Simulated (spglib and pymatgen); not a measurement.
Simulated powder pattern, Co Kα, λ = 1.79026 Å (kinematic, ideal powder, no thermal factors, no anomalous dispersion; the 14 strongest lines at most, above 1 %, up to 2θ = 90°):

| 2θ (°) | I/Imax (%) |
|---|---|
| 29.84 | 7.4 |
| 34.60 | 100 |
| 49.73 | 72 |
| 59.09 | 3.4 |
| 62.00 | 25 |
| 72.98 | 12 |
| 80.79 | 1.4 |
| 83.35 | 34 |

### Question
Which structure gives this pattern?
A. SnO, P4/nmm, origin choice 1 (No. 129), a = b = 3.8137 Å, c = 4.8869 Å, α = β = γ = 90.00°
B. SnS2, P-3m1 (No. 164), a = b = 3.6743 Å, c = 6.2288 Å, α = β = 90.00°, γ = 120.00°
C. SnSe2, P-3m1 (No. 164), a = b = 3.8419 Å, c = 6.4859 Å, α = β = 90.00°, γ = 120.00°
D. SnSe, Fm-3m (No. 225), a = b = c = 6.0209 Å, α = β = γ = 90.00°

### Answer
D, SnSe, Fm-3m (No. 225), a = b = c = 6.0209 Å, α = β = γ = 90.00°

Other candidates: SnO, DFT-relaxed, Materials Project mp-2097; SnSe2, DFT-relaxed, Materials Project mp-665; SnS2, DFT-relaxed, Materials Project mp-1170.

The structure is the DFT-relaxed one (GGA, GGA+U or r2SCAN) of Materials Project entry mp-2693. (spglib and pymatgen; tolerance 0.01 Å.)
